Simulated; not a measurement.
A run. Input:

Input:
```yaml
crystal:
  lattice:
    - [3.9712120303, 0.0, 0.0]
    - [0.0, 3.9712120303, 0.0]
    - [0.0, 0.0, 3.9712120303]
  atoms:
    - { symbol: Zr, position: [0.0, 0.0, 0.0] }
    - { symbol: Pt, position: [0.5, 0.5, 0.0] }
    - { symbol: Pt, position: [0.0, 0.5, 0.5] }
    - { symbol: Pt, position: [0.5, 0.0, 0.5] }
kpoints:
  mp_grid: { grid: [10, 10, 10] }
basis: { xc_grid: 2 }
hamiltonian:
  xc: lda
  pseudopotentials: { kind: paw }
scf:
  occupations: { method: gaussian, width: 0.1 }
relax:
  f_tol: 0.002
  max_steps: 60
  cell: { stress_tol: 0.015 }
output: { eigenvalues: true }
```

Output (shortened):

```
Pseudopotential: Zr, paw, valence charge 12
Pseudopotential: Pt, paw, valence charge 18
Functional definition: SPW92
Crystal: 4 atoms, lattice volume = 62.628 Å³
Basis set: ecut = 420 eV, 1237 PW (Γ), exchange–correlation on 54×54×54 points (8 copies of the dense FFT grid, shifted against one another)
Bands: 40, of which v1, the nominal top of the filled ones, is band 33 counted from 1 (32 counted from 0)
Symmetry: 48 space group operations
Space group: Pm-3m (ITA 221), of the structure as read, at distance tolerance 4.0e-5 Å
k-points: 56 of 1000
SCF iter   1: F=—  HF=-40816.742600 eV  |F-HF|=—  |Δ(HF+E_count)|=         —  Δρ=7.50e-3  dr2=1.82e-2  ethr=1.77e-3  ⟨swp⟩=5.4  Hψ=7524  notcnv=0
preconditioner: auto → Kerker (q_TF=auto, 2.752 Å⁻¹)
SCF iter   2: F=—  HF=-40816.741738 eV  |F-HF|=—  |Δ(HF+E_count)|=   8.62e-4  Δρ=4.02e-3  dr2=3.32e-3  ethr=2.75e-5  ⟨swp⟩=1.9  Hψ=3138  notcnv=0
SCF iter   3: F=—  HF=-40816.740875 eV  |F-HF|=—  |Δ(HF+E_count)|=   8.63e-4  Δρ=7.34e-4  dr2=1.90e-4  ethr=5.03e-6  ⟨swp⟩=2.3  Hψ=2961  notcnv=0
SCF iter   4: F=—  HF=-40816.740834 eV  |F-HF|=—  |Δ(HF+E_count)|=   4.07e-5  Δρ=1.07e-4  dr2=4.26e-6  ethr=2.87e-7  ⟨swp⟩=2.0  Hψ=2844  notcnv=0
SCF iter   5: F=—  HF=-40816.740833 eV  |F-HF|=—  |Δ(HF+E_count)|=   1.58e-6  Δρ=2.05e-5  dr2=3.21e-7  ethr=6.46e-9  ⟨swp⟩=2.4  Hψ=3524  notcnv=0
SCF iter   6: F=-40816.740832 eV  HF=-40816.740832 eV  |F-HF|=6.00e-9  |Δ(HF+E_count)|=   7.43e-8  Δρ=4.33e-6  dr2=1.08e-8  ethr=1.52e-10  ⟨swp⟩=7.4  Hψ=8361  notcnv=0
SCF 1 converged in 6 iterations: F = -40816.740832 eV  dr2 = 1.08e-8
relax step   1: F+E_penalty+E_count = -40816.74083246 eV  Δ(F+E_penalty+E_count) = +0.000e0 eV  max|allowed force component| = 0.0 eV/Å  Δτ_max = 0.0000 Å  P = +0.026 GPa  Ω = 62.628 Å³  (6 SCF iters, dr2 threshold 1.00e-7 eV, accepted)
Crystal: 4 atoms, lattice volume = 62.649 Å³
iter 1 solved again at ethr=9.85e-9 eV; its pass at ethr=3.10e-3 eV (dr2=6.50e-6 eV) is discarded
SCF iter   1: F=—  HF=-40816.740825 eV  |F-HF|=—  |Δ(HF+E_count)|=         —  Δρ=6.96e-5  dr2=7.01e-6  ethr=9.85e-9  ⟨swp⟩=2.4  Hψ=8263  notcnv=0
preconditioner: auto → Resta (q_TF=auto, 2.752 Å⁻¹)
SCF iter   2: F=—  HF=-40816.740821 eV  |F-HF|=—  |Δ(HF+E_count)|=   3.40e-6  Δρ=3.70e-5  dr2=2.14e-6  ethr=9.85e-9  ⟨swp⟩=1.0  Hψ=2240  notcnv=0
SCF iter   3: F=—  HF=-40816.740823 eV  |F-HF|=—  |Δ(HF+E_count)|=   1.64e-6  Δρ=4.93e-6  dr2=3.10e-8  ethr=3.24e-9  ⟨swp⟩=1.5  Hψ=2349  notcnv=0
iter 4 did not close the SCF: its close was put off for the readings that it lacked (scf_convergence_deferred on its scf_iter line)
SCF iter   4: F=-40816.740823 eV  HF=-40816.740823 eV  |F-HF|=3.35e-10  |Δ(HF+E_count)|=   8.53e-9  Δρ=1.15e-6  dr2=6.95e-10  ethr=4.70e-11  ⟨swp⟩=2.1  Hψ=3055  notcnv=0
iter 5 did not close the SCF: its close was put off for the readings that it lacked (scf_convergence_deferred on its scf_iter line)
SCF iter   5: F=-40816.740823 eV  HF=-40816.740823 eV  |F-HF|=1.46e-11  |Δ(HF+E_count)|=  7.28e-11  Δρ=1.30e-7  dr2=5.87e-12  ethr=1.05e-12  ⟨swp⟩=2.0  Hψ=2828  notcnv=0
SCF iter   6: F=-40816.740823 eV  HF=-40816.740823 eV  |F-HF|=7.28e-12  |Δ(HF+E_count)|=  2.18e-11  Δρ=3.11e-8  dr2=4.64e-13  ethr=1.00e-12  ⟨swp⟩=1.8  Hψ=5159  notcnv=0
SCF 2 converged in 6 iterations: F = -40816.740823 eV  dr2 = 4.64e-13
relax step   2: F+E_penalty+E_count = -40816.74082313 eV  Δ(F+E_penalty+E_count) = +9.327e-6 eV  max|allowed force component| = 0.0 eV/Å  Δτ_max = 0.0000 Å  P = -0.062 GPa  Ω = 62.649 Å³  energy of the carried Pulay correction = -6.965e-6 eV  (6 SCF iters, …
Crystal: 4 atoms, lattice volume = 62.634 Å³
iter 1 solved again at ethr=5.08e-9 eV; its pass at ethr=3.10e-3 eV (dr2=3.36e-6 eV) is discarded
SCF iter   1: F=—  HF=-40816.740832 eV  |F-HF|=—  |Δ(HF+E_count)|=         —  Δρ=5.00e-5  dr2=3.61e-6  ethr=5.08e-9  ⟨swp⟩=2.4  Hψ=8209  notcnv=0
preconditioner: auto → Resta (q_TF=auto, 2.752 Å⁻¹)
SCF iter   2: F=—  HF=-40816.740831 eV  |F-HF|=—  |Δ(HF+E_count)|=   4.57e-7  Δρ=2.65e-5  dr2=1.10e-6  ethr=5.08e-9  ⟨swp⟩=1.0  Hψ=2240  notcnv=0
SCF iter   3: F=—  HF=-40816.740831 eV  |F-HF|=—  |Δ(HF+E_count)|=   2.10e-7  Δρ=3.64e-6  dr2=1.69e-8  ethr=1.66e-9  ⟨swp⟩=1.5  Hψ=2332  notcnv=0
SCF iter   4: F=—  HF=-40816.740831 eV  |F-HF|=—  |Δ(HF+E_count)|=   4.66e-9  Δρ=7.89e-7  dr2=3.28e-10  ethr=2.56e-11  ⟨swp⟩=2.2  Hψ=3069  notcnv=0
iter 5 did not close the SCF: its close was put off for the readings that it lacked (scf_convergence_deferred on its scf_iter line)
SCF iter   5: F=-40816.740831 eV  HF=-40816.740831 eV  |F-HF|=1.46e-11  |Δ(HF+E_count)|=  5.09e-11  Δρ=8.82e-8  dr2=2.59e-12  ethr=1.00e-12  ⟨swp⟩=1.2  Hψ=2262  notcnv=0
SCF iter   6: F=-40816.740831 eV  HF=-40816.740831 eV  |F-HF|=1.46e-11  |Δ(HF+E_count)|=  2.18e-11  Δρ=2.00e-8  dr2=1.68e-13  ethr=1.00e-12  ⟨swp⟩=4.0  Hψ=8974  notcnv=0
SCF 3 converged in 6 iterations: F = -40816.740831 eV  dr2 = 1.68e-13
relax step   3: F+E_penalty+E_count = -40816.74083091 eV  Δ(F+E_penalty+E_count) = +1.549e-6 eV  max|allowed force component| = 0.0 eV/Å  Δτ_max = 0.0000 Å  P = +0.000 GPa  Ω = 62.634 Å³  energy of the carried Pulay correction = -2.065e-6 eV  (6 SCF iters, accepted)
Crystal: 4 atoms, lattice volume = 62.634 Å³
iter 1 solved again at ethr=3.38e-8 eV; its pass at ethr=3.10e-3 eV (dr2=2.23e-5 eV) is discarded
SCF iter   1: F=—  HF=-40816.740829 eV  |F-HF|=—  |Δ(HF+E_count)|=         —  Δρ=3.74e-7  dr2=8.47e-11  ethr=3.38e-8  ⟨swp⟩=3.2  Hψ=13511  notcnv=0
preconditioner: auto → Resta (q_TF=auto, 2.752 Å⁻¹)
SCF iter   2: F=—  HF=-40816.740831 eV  |F-HF|=—  |Δ(HF+E_count)|=   1.73e-6  Δρ=1.67e-7  dr2=1.30e-11  ethr=1.00e-12  ⟨swp⟩=3.0  Hψ=5478  notcnv=0
SCF iter   3: F=—  HF=-40816.740831 eV  |F-HF|=—  |Δ(HF+E_count)|=  3.64e-11  Δρ=1.11e-7  dr2=6.45e-12  ethr=1.00e-12  ⟨swp⟩=1.0  Hψ=2240  notcnv=0
iter 4 did not close the SCF: its close was put off for the readings that it lacked (scf_convergence_deferred on its scf_iter line)
SCF iter   4: F=-40816.740831 eV  HF=-40816.740831 eV  |F-HF|=0.00e0  |Δ(HF+E_count)|=  1.46e-11  Δρ=6.16e-8  dr2=2.33e-12  ethr=1.00e-12  ⟨swp⟩=1.0  Hψ=2240  notcnv=0
iter 5 did not close the SCF: its close was put off for the readings that it lacked (scf_convergence_deferred on its scf_iter line)
SCF iter   5: F=-40816.740831 eV  HF=-40816.740831 eV  |F-HF|=0.00e0  |Δ(HF+E_count)|=    0.00e0  Δρ=4.03e-8  dr2=1.04e-12  ethr=1.00e-12  ⟨swp⟩=1.0  Hψ=2240  notcnv=0
iter 6 did not close the SCF: its close was put off for the readings that it lacked (scf_convergence_deferred on its scf_iter line)
SCF iter   6: F=-40816.740831 eV  HF=-40816.740831 eV  |F-HF|=1.46e-11  |Δ(HF+E_count)|=  7.28e-12  Δρ=2.18e-8  dr2=3.01e-13  ethr=1.00e-12  ⟨swp⟩=1.0  Hψ=2240  notcnv=0
iter 7 did not close the SCF: its close was put off for the readings that it lacked (scf_convergence_deferred on its scf_iter line)
SCF iter   7: F=-40816.740831 eV  HF=-40816.740831 eV  |F-HF|=1.46e-11  |Δ(HF+E_count)|=  7.28e-12  Δρ=1.22e-8  dr2=9.47e-14  ethr=1.00e-12  ⟨swp⟩=1.0  Hψ=2240  notcnv=0
SCF iter   8: F=-40816.740831 eV  HF=-40816.740831 eV  |F-HF|=2.18e-11  |Δ(HF+E_count)|=  1.46e-11  Δρ=4.69e-9  dr2=1.41e-14  ethr=1.00e-12  ⟨swp⟩=2.8  Hψ=6648  notcnv=0
SCF 4 converged in 8 iterations: F = -40816.740831 eV  dr2 = 1.41e-14
relax step   4: F+E_penalty+E_count = -40816.74083091 eV  Δ(F+E_penalty+E_count) = +7.276e-12 eV  max|allowed force component| = 0.0 eV/Å  Δτ_max = 0.0000 Å  P = +0.000 GPa  Ω = 62.634 Å³  stress off target by 7.26e-5 GPa  SCF on the basis re-selected at this …
basis re-selected at this cell: Δ(F+E_penalty+E_count) = +7.276e-12 eV, ΔP = +0.000 GPa vs the last step
the relaxation is at rest under the 48 symmetry operations that the run kept from its start: a minimum is not shown …
SCF converged after 8 iterations
Stability not checked: this state was not tested for a lower state beside it, because too few of the mixer's solves of this state at the end of the SCF gave a …
Free energy (F): -40816.740831 eV
Harris-Foulkes:  -40816.740831 eV  (|F-HF|=2.18e-11)
Internal energy: -40816.737778 eV  (E = F + TS)
E sigma→0 (E₀):  -40816.739305 eV
Entropy (-TS):   -0.003053 eV (-0.763 meV/atom)
Fermi energy:    22.965151 eV
--- Per-component energies (eV) ---
  E_band       = -471.856126
  E_kinetic    = 2257.468942
  E_local      = -5215.447750  (includes V_loc(G=0)·N_el)
  E_nonlocal   = 700.709976
  E_hartree    = 1930.207212
  E_xc         = -947.296346
  E_vxc        = -1106.157863  (∫ρ·V_xc dr)
  E_paw        = -30381.898105  (= ΣΔE_a)
  E_vpaw       = -968.844409  (= ΣTr[D̂ρ^β])
  E_aug_tail   = 0.000555  (compensation charges beyond the density's cutoff)
  E_ewald      = -9162.244272
  E_core_change = 1.762009  (= ΣΔE_core)
  E_smearing   = -0.003053  (= −TS)
  E_closure    = 0.000000  (closes the sum)
  Σ components = -40816.740831   (vs F -40816.740831, Δ=0.00e0)
  [band-id]    e_kinetic+e_local+e_nonlocal+2·e_hartree+e_vxc+e_vpaw+e_augmentation_tail = -471.856125   (vs E_band -471.856126, Δ=1.42e-6)
--- Forces (eV/Å), atoms counted from 1 ---
  atom   1  Zr     0.00000000     0.00000000     0.00000000
  atom   2  Pt     0.00000000     0.00000000     0.00000000
  atom   3  Pt     0.00000000     0.00000000     0.00000000
  atom   4  Pt     0.00000000     0.00000000     0.00000000
  max |Σ_I F_I| component: 0.0 eV/Å
--- Stress (GPa, compression-positive) ---
        0.000073       0.000000       0.000000
        0.000000       0.000073       0.000000
        0.000000       0.000000       0.000073
  P = ⅓ Tr σ = 0.0001 GPa (0.001 kbar)
--- Band table (eV; the first three rows and the last of 56) ---
  k-point 0: bands = ["-76.5653", "-76.5376", "-76.5376", "-30.8255", "-30.8255", "-30.8255", "-30.6887", "-30.6887", "-30.6887", "-30.5231", "-30.5231", "-30.5231", "-26.9087", "-5.0090", "-5.0090", "-5.0090", "12.5895", "15.2350", "15.2350", "15.5226", …
  k-point 1: bands = ["-76.5647", "-76.5382", "-76.5376", "-30.8216", "-30.8216", "-30.8200", "-30.6898", "-30.6898", "-30.6890", "-30.5300", "-30.5259", "-30.5259", "-26.9070", "-5.0206", "-5.0108", "-5.0108", "12.7280", "15.3121", "15.3441", "15.6048", …
  k-point 2: bands = ["-76.5629", "-76.5400", "-76.5376", "-30.8108", "-30.8108", "-30.8045", "-30.6932", "-30.6932", "-30.6898", "-30.5496", "-30.5335", "-30.5335", "-26.9026", "-5.0508", "-5.0155", "-5.0155", "13.1312", "15.5117", "15.6592", "15.8413", …
  k-point 55: bands = ["-76.5468", "-76.5468", "-76.5468", "-30.8548", "-30.8336", "-30.8336", "-30.8336", "-30.5914", "-30.5914", "-30.5914", "-30.5014", "-30.5014", "-26.8999", "-5.0592", "-5.0592", "-5.0592", "14.9961", "14.9961", "14.9961", "15.8686", …
--- Relaxed structure (3 steps of the walk, 2 accepted, 1 SCFs on fresh bases) ---
  F+E_penalty+E_count = -40816.74083091 eV   max|allowed force component| = 0.0 eV/Å   (the final SCF, on the basis selected at the relaxed cell)
  cell:  # Å, volume = 62.6343 Å³
    - [3.9713434914446437, 0.0, 0.0]
    - [0.0, 3.9713434914446437, 0.0]
    - [0.0, 0.0, 3.9713434914446437]
  atoms:
    - { symbol: Zr, position: [-1.292227210288076e-47, -7.466201659442219e-49, 1.463023860841312e-98] }
    - { symbol: Pt, position: [0.5, 0.5, -1.8375257381883845e-48] }
    - { symbol: Pt, position: [-7.408235585198043e-48, 0.5, 0.5] }
    - { symbol: Pt, position: [0.5, 1.3209433705166998e-48, 0.5] }
```

Cost: roughly 25 core-seconds on shared cores.

The workflow started from a Materials Project entry (that database holds measured and hypothetical structures alike); the Crystallography Open Database files this formula in space group No. 221, but the cells were not matched. Whether it is the stable phase at ambient conditions was not checked. The cell was relaxed with LDA under the symmetry of its start; its stability against distortions is not shown here. No spin polarisation was allowed. Scalar-relativistic: spin–orbit coupling is off unless named, which matters more the heavier the elements.

Potentials: the later of the program's two PAW sets.

The program is a plane-wave DFT code.
